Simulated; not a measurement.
Energy landscape of TiPd

The table lists 11 structures from 17 relaxations of TiPd. A slightly monoclinic (P2₁/m) distortion of the B19 structure, also relaxed from a database entry, has no row of its own. The numbers are results of PBEsol (plane waves to 420 eV, PAW, scalar-relativistic), not measurements.

```tsv
#	space group	Pearson	type	E − E(lowest) (eV/atom)	V (Å³/atom)	coordination	runs ending here
1	Pmma	oP4	AFLOW prototype AB_oP4_51_e_f (B19, as in CdAu)	0.00	15.09	–	7
2	P4/mmm	tP2	AFLOW prototype AB_tP2_123_a_d (L1_0, as in CuAu)	0.01	14.95	–	1
3	Pm-3m	cP2	CsCl type	0.09	15.36	Ti 8 (cubic)+6, Pd 8 (cubic)+6	1
4	Pmmn	oP4	–	0.17	15.27	–	1
5	P-6m2	hP2	–	0.20	15.18	–	1
6	P2₁/m	mP8	–	0.22	15.68	–	1
7	P6₃/mmc	hP4	NiAs type	0.38	17.27	Pd 8, Ti 6+12	1
8	R3m	hR6	–	0.44	15.86	–	1
9	P6/mmm	hP4	–	1.09	19.37	–	1
10	Pmmm	oP4	–	1.45	22.55	–	1
11	Fd-3m	cF32	–	2.88	36.07	–	1
```

Coordination numbers (neighbours up to the widest gap in distance over summed covalent radii, below 1.35; n+m marks a second, longer set). All are gapless at this level. Pmma, oP4, AFLOW prototype AB_oP4_51_e_f (B19, as in CdAu) is the lowest of the structures listed here, level within the accuracy with P4/mmm, tP2, AFLOW prototype AB_tP2_123_a_d (L1_0, as in CuAu).

```cif
data_Pd2Ti2
_chemical_formula_sum 'Ti2 Pd2'
_space_group_name_H-M_alt 'Pmma'
_space_group_IT_number 51
_space_group_name_Hall '-P 2a 2a'
_cell_length_a 4.52990
_cell_length_b 2.75614
_cell_length_c 4.83570
_cell_angle_alpha 90.000
_cell_angle_beta 90.000
_cell_angle_gamma 90.000
loop_
_space_group_symop_operation_xyz
  'x, y, z'
  '-x, -y, -z'
  '-x+1/2, -y, z'
  'x+1/2, y, -z'
  'x+1/2, -y, -z'
  '-x+1/2, y, z'
  '-x, y, -z'
  'x, -y, z'
loop_
_atom_site_label
_atom_site_type_symbol
_atom_site_symmetry_multiplicity
_atom_site_Wyckoff_symbol
_atom_site_fract_x
_atom_site_fract_y
_atom_site_fract_z
_atom_site_occupancy
Ti1 Ti 2 e 0.25000 0.00000 0.70098 1
Pd1 Pd 2 f 0.25000 0.50000 0.18646 1
```

1 run with a doubtful electronic state, a coarser numerical grid, an end not at rest or a source that can't be used is left out. Each run could gain symmetry but not lose that of its start, so entries can be saddle points. From databases, or of a type measured for this composition: Pmma, oP4, AFLOW prototype AB_oP4_51_e_f (B19, as in CdAu); Pm-3m, cP2, CsCl type; the others are generated cells (placed on structure types, drawn at random, substituted or restacked) that were not matched to a known phase here. The real structure of this composition may not be among these. Static energies at zero pressure. The runs use different k-meshes, so differences are rounded accordingly. No spin polarisation in the result.
